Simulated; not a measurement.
## Is this Zr3Se4 structure a true minimum?

It was relaxed at this level from a Materials Project cell.

Level of theory: DFT PBE, scalar-relativistic, plane waves, PAW. Plane waves to 420 eV, a k mesh through Γ of 6×6×10 on the computed 7-atom cell and Gaussian smearing (0.10 eV); no spin polarisation.

The cell below (7 atoms, space group Cmmm (No. 65)) is relaxed within its symmetry.

```yaml
crystal:
  lattice:
    - [3.90756, -5.32534, 0.00000]
    - [3.90756, 5.32534, 0.00000]
    - [0.00000, 0.00000, 3.77871]
  atoms:
    - { symbol: Zr, position: [0.00000, 0.50000, 0.00000] }
    - { symbol: Zr, position: [0.00000, 0.00000, 0.50000] }
    - { symbol: Zr, position: [0.50000, 0.00000, 0.00000] }
    - { symbol: Se, position: [0.73523, 0.26477, 0.50000] }
    - { symbol: Se, position: [0.74283, 0.74283, 0.00000] }
    - { symbol: Se, position: [0.26477, 0.73523, 0.50000] }
    - { symbol: Se, position: [0.25717, 0.25717, 0.00000] }
```

For the test it was strained at random (σ = 1.5 % a component), the atoms were moved at random (σ = 0.10 Å), and all was relaxed again on a coarse 6×4×4 mesh (in the run’s order of axes) with 0.20 eV smearing, with no symmetry imposed.

Q: What happens?

A: It doesn't return. The energy falls by 33 meV/atom on that mesh, the volume changes by 1.3 %, and the end has space group Amm2 (No. 38) at a loose tolerance. Relaxed again on a 10×6×6 mesh with 0.10 eV smearing, the new structure lies 34 meV/atom below the first (mesh in the axes of the run's cell; the cell below is made exact in the group named). Space group Amm2 (No. 38), orthorhombic, a = 3.766 Å, b = 7.728 Å, c = 10.951 Å. Zr on a site of symmetry m is surrounded by 3 Se at 2.63–2.66 Å and 3 Se at 2.82–2.85 Å; Zr on a site of symmetry mm2 is surrounded by 5 Se at 2.73–2.77 Å and 1 Se at 2.96 Å; Se on a site of symmetry mm2 is surrounded by 5 Zr at 2.66–2.77 Å; Se on a site of symmetry m has 4 Zr at 2.63–2.85 Å; 1 more site not described.

Space group Amm2 (No. 38). a = 3.766 Å, b = 7.728 Å, c = 10.951 Å, α = 90.00°, β = 90.00°, γ = 90.00°
```
atom  site  symmetry       x       y       z
  Zr    4e       m.. 0.5000  0.7690  0.7721
  Zr    2a       mm2  0.0000  0.5000  0.4715
  Se    2a       mm2  0.0000  0.5000  0.2189
  Se    4e       m.. 0.5000  0.2499  0.0121
  Se    2a       mm2  0.0000  0.5000  0.7416
```

Wall time of the runs with 7 atoms in the input, where recorded: PBE single point, 5.2 s; PBE cell relaxation (3 runs), 93 s to 2.6 min each. They ran on one thread of AMD EPYC 9R45 (Zen 5). Launch command: `dft run input.yaml --threads 1 --pin off --max-ram 2560MiB --backend cpu --events-out ev --progress --plain --runs-dir out`. This isn't a like-for-like benchmark. The hosts were shared, and the program was a development build.
